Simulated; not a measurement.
Simulated powder pattern, Fe Kα, λ = 1.93735 Å (kinematic, ideal powder, no thermal factors, no anomalous dispersion; the 30 strongest lines at most, above 1 %, up to 2θ = 90°):

```json
[
 {"2θ (°)": "36.01", "d (Å)": "3.134", "I/Imax (%)": "100"},
 {"2θ (°)": "44.46", "d (Å)": "2.560", "I/Imax (%)": "96"},
 {"2θ (°)": "51.81", "d (Å)": "2.217", "I/Imax (%)": "1.5"},
 {"2θ (°)": "51.84", "d (Å)": "2.216", "I/Imax (%)": "28"},
 {"2θ (°)": "70.63", "d (Å)": "1.676", "I/Imax (%)": "66"},
 {"2θ (°)": "76.29", "d (Å)": "1.568", "I/Imax (%)": "8.1"},
 {"2θ (°)": "76.36", "d (Å)": "1.567", "I/Imax (%)": "14"},
 {"2θ (°)": "87.36", "d (Å)": "1.403", "I/Imax (%)": "20"},
 {"2θ (°)": "87.44", "d (Å)": "1.402", "I/Imax (%)": "17"}
]
```

The pattern belongs to a structure relaxed with the unnamed program at the LDA level (PAW).

Task: Which of these materials gives this?
(A) La2O3, La2O3 or Ni2Al3 type
(B) TeO2, Aea2 (Te on 4a, O on 8b)
(C) BaTiO3, Amm2 (Ba on 2a, Ti on 2b, O on 4e, O on 2a)
(D) IrO2, rutile

Result: D, IrO2, rutile

Task: Give the lattice parameters.

Result: a = 4.432 Å, c = 3.137 Å.

Space group P4_2/mnm (rutile). The LDA relaxation kept the symmetry of its start. No spin polarisation was allowed. Scalar-relativistic: spin–orbit coupling is off unless named, which matters more the heavier the elements.

Potentials: the earlier of the program's two PAW sets. The files were generated under PBE; for other functionals the program regenerates the frozen cores, and for LDA and PBEsol the local potential too.
